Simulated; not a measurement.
## Band structure of ThCd$_{2}$

```
CELL_PARAMETERS angstrom
5.08946 0.00000 0.00000
-2.54473 4.40760 0.00000
0.00000 0.00000 3.38965
ATOMIC_POSITIONS crystal
Th 0.00000 0.00000 0.00000
Cd 0.33333 0.66667 0.50000
Cd 0.66667 0.33333 0.50000
```

Atoms are numbered in the order listed.

Structure from Materials Project entry mp-1210 (possibly hypothetical), not relaxed further.

No spin–orbit coupling, which matters for the heavy atoms here.

Level of theory: DFT, LDA, all-electron LAPW, scalar-relativistic.

The runs use a Γ-centred 9×9×12 k mesh, Fermi–Dirac smearing of 0.05 eV, basis error target 0.5 meV/atom, no spin polarisation.

Points in fractions of the reciprocal vectors of this cell: Γ (0, 0, 0), M (0.5, 0, 0), K (0.333, 0.333, 0), A (0, 0, 0.5), L (0.5, 0, 0.5), H (0.333, 0.333, 0.5). The path runs Γ–M–K–Γ–A–L–H–A–L. Energies are in eV from the Fermi level; (×n) counts levels within 4 meV of each other, which need not be degenerate by symmetry.

**Question.** List the levels at M between -8 and 2 eV.

**Answer.** -5.24, -4.72, -1.44, -0.38, 0.89, 1.21, 1.30, 1.39, 1.65, 1.97.

**Question.** List the levels at Γ between -8 and 2 eV.

**Answer.** -7.52, -1.73 (×2), -1.06, -0.49, 1.18 (×2), 1.88.

**Question.** List the levels at L between -8 and 2 eV.

**Answer.** -4.17, -1.97, -1.77, -1.26, -0.46, 1.33, 1.48, 1.73, 1.95.

**Question.** What is the band gap?

**Answer.** none: bands cross the Fermi level, a metal.

Run time: a run of the calculation behind this (3 atoms in its input) took 92 s on one thread (processor not recorded). The program was a development build.
